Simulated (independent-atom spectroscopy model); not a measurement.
Simulated characterisation of YSe

Density 5.865 g/cm³ (from a cell in the Crystallography Open Database); formula mass 168 g/mol; mass fractions Y 53.0 %, Se 47.0 %.

**Neutron scattering length density.** Computed from tabulated neutron scattering lengths and cross sections; absorption goes as the wavelength, and magnetic scattering is left out.

Wavelength 1.798 Å.

```
Scattering length density                                : 3.31 × 10⁻⁶ Å⁻²
Critical q                                               : 0.0129 Å⁻¹
Absorption coefficient                                   : 0.273 cm⁻¹
Incoherent coefficient                                   : 0.00989 cm⁻¹
N × coherent cross section (no crystal structure)        : 0.327 cm⁻¹
1/e length, absorption and incoherent                    : 35.3 mm
X-ray scattering length density at Cu Kα (rₑNΣf₁, Henke) : 42.7 × 10⁻⁶ Å⁻²
```

**Ion backscattering.** Simulated ion backscattering from a thin film (Rutherford cross sections with L'Ecuyer screening, mean atomic weights, no energy loss or resonances); ideal resolution, and atoms about as light as the ion give no peak.

Conditions: 1.5 MeV ⁴He ions, scattering angle 160°.

| energy (keV) | assignment | relative intensity | kinematic factor | cross section (b/sr) |
| --- | --- | --- | --- | --- |
| 1232 | Se | 76.0 | 0.8214 | 2.80 |
| 1259 | Y | 100.0 | 0.8396 | 3.68 |
